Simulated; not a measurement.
TlSbS$_{2}$:
```xyz
16
Lattice="-6.2462 0.0000 0.0000 1.5308 2.7546 -11.4441 1.5687 -6.2590 0.0000" Properties=species:S:1:pos:R:3 pbc="T T T"
Tl    -1.1281    -3.4068    -3.8636
Tl    -2.0187    -0.0976    -7.5805
Tl    -4.3783    -4.2627    -0.9827
Tl     1.2315     0.7583   -10.4614
Sb     0.0071    -2.6301    -9.6580
Sb    -3.1539    -0.8743    -1.7861
Sb    -3.9310    -3.3122    -6.8094
Sb     0.7842    -0.1922    -4.6346
S     -1.9853     1.3594   -10.3674
S     -1.1615    -4.8638    -1.0767
S      2.4626    -2.6484    -9.4463
S     -5.6094    -0.8560    -1.9978
S     -0.1279    -3.2609    -7.1016
S     -3.0189    -0.2435    -4.3425
S      1.1793     0.6050    -7.2894
S     -4.3261    -4.1094    -4.1547
```

Relaxed with r²SCAN.

Give charges and volumes of the independent atoms from Bader basins, r²SCAN (plane waves, PAW).



| atom | Bader charge (e) | Bader volume (Å³) |
|---|---|---|
| Tl1 | +0.64 | 30.1 |
| Tl3 | +0.62 | 29.4 |
| Sb5 | +1.19 | 24.7 |
| Sb7 | +1.21 | 24.4 |
| S9 | -0.92 | 28.6 |
| S11 | -0.92 | 28.8 |
| S13 | -0.90 | 29.2 |
| S15 | -0.91 | 28.4 |

Space group P-1. The workflow started from an entry of the Crystallography Open Database (COD). Its standing as an ambient phase is unchecked. The cell was relaxed with r²SCAN under the symmetry of its start; its stability against distortions is not shown here. Scalar-relativistic: spin–orbit coupling is off unless named, which matters more the heavier the elements.

Potentials: the later of the program's two PAW sets.
